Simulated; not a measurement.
## CsCl-type PaCo

Method: PBEsol, scalar-relativistic; collinear spin; PAW, 420 eV, 10×10×10 k-mesh, Gaussian smearing of 0.05 eV. The datasets are the program's generated set soft_2.

```xyz
2
Lattice="3.2577 0.0000 0.0000 0.0000 3.2577 0.0000 0.0000 0.0000 3.2577" Properties=species:S:1:pos:R:3 pbc="T T T"
Pa    0.0000    0.0000    0.0000
Co    1.6288    1.6288    1.6288
```

This is a trial structure made by placing the elements on a prototype's sites, so it needn't be the stable form.

Magnetic state: non-magnetic, site spin moments none.

The cell is relaxed to zero pressure at this level.

The cell has space group Pm-3m (read at 0.01 Å). In it the stress is -0.01, -0.01, -0.01, 0.00, 0.00, 0.00 GPa and the largest force component 0.000 eV/Å. Each change below starts from this cell, without further relaxation. Stress is in GPa, positive in compression, in the order xx, yy, zz, yz, xz, xy; energies are counted from the cell above and are free energies with the smearing's entropy, which match forces and stress in a metal.

Task: One atom was moved along a Cartesian axis, and these forces appeared. Which atom, and about how far?
```
atom  Fx (eV/Å)      Fy     Fz
 Pa1      0.000   0.472  0.000
 Co2      0.000  -0.472  0.000
```

Result: Atom 2 (Co) is moved by 0.20 Å along y; the energy changes by 49.7 meV per cell. Moving the other atom the opposite way is the same thing.

Task: What stress follows from an engineering strain of -1 % in yy, atoms carried along?

Result: 1.39, 1.72, 1.39, 0.00, 0.00, 0.00 GPa; the energy changes by 1.9 meV per cell.
The change of the stress over the strain gives a clamped-atom stiffness of about 173 GPa for this component, a secant value that lies under the elastic constant in tension and over it in compression, by several per cent for each per cent of strain.
In a harmonic crystal the energy would rise by V(½Cε² − σ₀ε), with σ₀ the stress of the unstrained cell, = 1.8 meV, which matches.

These numbers lack spin–orbit coupling. The starting moments died out; a magnetic state reached from other starts isn't excluded.

Cost: 3 timed runs behind this (inputs of 2 atoms) needed 4.7 to 14 s of wall time each, on 4 threads (processor not recorded). The program was a development build.
